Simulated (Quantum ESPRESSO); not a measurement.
```
CELL_PARAMETERS angstrom
      3.46021     0.00000     0.00000
      0.00000     3.46021     0.00000
      0.00000     0.00000    15.80000
ATOMIC_POSITIONS crystal
  S  0.00000 0.50000 0.91015
  S  0.50000 0.00000 0.08985
  Ge 0.00000 0.00000 0.00000
```

The layer was cut from Materials Project entry mp-1071032 and relaxed with PBEsol in a cell 15.8 Å high, with the Coulomb interaction truncated along z.

What does PBEsol (Quantum ESPRESSO, PseudoDojo norm-conserving, 78 Ry, with spin-orbit coupling) give for the electronic structure near the Fermi level?

The PBEsol gap is indirect, 1.42 eV, from X to Γ; the smallest direct gap is 1.64 eV. The valence-band maximum lies 5.58 eV below the vacuum level. 

This is a model layer cut from the bulk structure; whether it is stable on its own was not checked.
